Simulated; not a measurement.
Computed with an electronic-structure code (plane waves, PAW, 420 eV cutoff): PBEsol, scalar-relativistic, collinear spin, 10×10×4 k-mesh, Gaussian smearing of 0.05 eV; PAW files: the program's generated set soft_2.

A compound XBi has these computed properties.

```yaml
Space_group: P6_3/mmc (No. 194)
Conventional_cell: a = 4.035 Å, b = 4.035 Å, c = 8.337 Å, α = 90.00°, β = 90.00°, γ = 120.00°
Volume: 29.38 Å³/atom
Band_gap: zero (metallic)
Density_of_states_at_the_Fermi_level: about 2 states/(eV·atom)
Magnetic_state: non-magnetic (the starting moments died out)
Site_spin_moments: none
f_electrons_orthogonalised_atomic_orbitals: X 1.69
Formation_energy_from_the_elements_0_K_uncorrected: 0.03 eV/atom (unstable against the elements)
```

Sites: X on 2c, Bi on 2a.

**Question.** Which element is X?
A. Pa
B. Th
C. Ra
D. Fr

**Answer.** A. X is Pa, so the compound is PaBi.

This is a trial structure: such lanthanide and actinide compounds mostly take the rock-salt structure.

These numbers lack spin–orbit coupling. The starting moments died out; a magnetic state reached from other starts isn't excluded.

Timing: 5 of the runs behind this (inputs of 4 atoms) took 28 to 36 s of wall time each (median 31 s), on 4 threads (processor not recorded). The program was a development build.
